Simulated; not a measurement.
## Several inputs for Th2AuF11

Cell: a structure deposited in the COD.

Space group I4/mcm (No. 140); a = 11.3062, c = 6.3134 Å.

```
site  Wyckoff  site symmetry       x       y       z
  Th       8h           m.2m  0.3558  0.8558  0.0000
  Au       4c          4/m..  0.0000  0.0000  0.5000
  F7      16j            .2.  0.3084  0.0000  0.7500
 F15      16k            m..  0.3976  0.6341  0.0000
 F23       8e          ..2/m  0.7500  0.2500  0.7500
 F27       4d           m.mm  0.0000  0.5000  0.5000
```

One atom of each set is listed; the run and its k-mesh use a cell of 28 atoms with edges of 8.60, 8.60, 8.60 Å.

Reference run. Method: Kohn–Sham DFT, PBE, plane waves and PAW, scalar-relativistic, 420 eV cutoff, Γ-centred 4×4×4 k-points, Fermi–Dirac smearing 0.02 eV.

It gives V_zz (10²¹ V/m²) Th 25.8 (η 0.10), F15 24.5 (η 0.03), Au -19.93 (η 0.00), among others. Each of these runs changes the input as listed (caps on SCF iterations aside):

A. scf.mixing.algorithm: not typed → anderson; scf.mixing.beta: not typed → 0.7; scf.mixing.ndim: not typed → 8
B. scf.convergence.dr2_threshold: not typed → 1e-06; scf.eigensolver.kind: not typed → davidson; basis.ecutwfc: not typed → 500 eV

Problem. How does each run end, and how far do the gradients move?

Solution. 

| run | Th V_zz (η) | F15 V_zz (η) | Au V_zz (η) | largest change of a gradient tensor, all atoms | note |
| --- | --- | --- | --- | --- | --- |
| A | 25.8 (0.10) | 24.5 (0.03) | -19.93 (0.00) | 0.00 | converged |
| B | 25.8 (0.10) | 24.6 (0.03) | -20.1 (0.00) | 0.21 | converged |

Run B moves them most, on Au (V_zz from -19.93 to -20.1).

Run B changes scf.convergence.dr2_threshold, basis.ecutwfc together, so the table can't tell their shares apart.

On the reference run: At this cell the PBE pressure is 5 GPa, so with PBE the cell would grow if it were relaxed. The largest force is 0.6 eV/Å, so the atoms aren't at the calculated equilibrium and relaxing them would move these values. 

Run times: 3 timed runs behind this (inputs of 28 atoms) took 2 to 4.5 min of wall time each, on one thread of AMD EPYC 7R43 (Zen 3). Launch command: `dft run input.yaml --threads 1 --pin off --max-ram 3072MiB --backend cpu --events-out ev --progress --plain --runs-dir out`. The hosts were shared, so the times are rough. The program was a development build.
